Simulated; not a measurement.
Here is the system:

NbN:
```cif
data_N2Nb2
_chemical_formula_sum 'Nb2 N2'
_space_group_name_H-M_alt 'P63/mmc'
_space_group_IT_number 194
_space_group_name_Hall '-P 6c 2c'
_cell_length_a 2.90561
_cell_length_b 2.90561
_cell_length_c 5.81430
_cell_angle_alpha 90.000
_cell_angle_beta 90.000
_cell_angle_gamma 120.000
loop_
_atom_site_label
_atom_site_type_symbol
_atom_site_symmetry_multiplicity
_atom_site_Wyckoff_symbol
_atom_site_fract_x
_atom_site_fract_y
_atom_site_fract_z
_atom_site_occupancy
Nb1 Nb 2 a 0.00000 0.00000 0.00000 1
N1 N 2 d 0.66667 0.33333 0.25000 1
```

This is the PBEsol-relaxed structure.

### Question
All from PBEsol (plane waves, PAW), unless another level is named. Give the electronic character.

### Answer
metallic (no gap).

### Question
And the formation energy from the elements (no fitted shifts)?

### Answer
-1.17 eV/atom.

### Question
Give the density of states at the Fermi level.

### Answer
0.32 states/eV per atom (mean over ±0.08 eV).

### Question
Give the gap with spin–orbit coupling.

### Answer
none (metallic).

Space group P6_3/mmc (NiAs type). The workflow started from a Materials Project entry (that database holds measured and hypothetical structures alike); the Crystallography Open Database files this formula in space group No. 194, but the cells were not matched. It is not the phase usual at ambient conditions (space group No. 225). The PBEsol relaxation kept the symmetry of its start; its stability against distortions is not shown here. No spin polarisation was allowed. The references are the lowest solids computed at this level, not always the standard phases (solids in place of the gases). Spin–orbit coupling is left out wherever it is not named.

Potentials: the later of the program's two PAW sets.
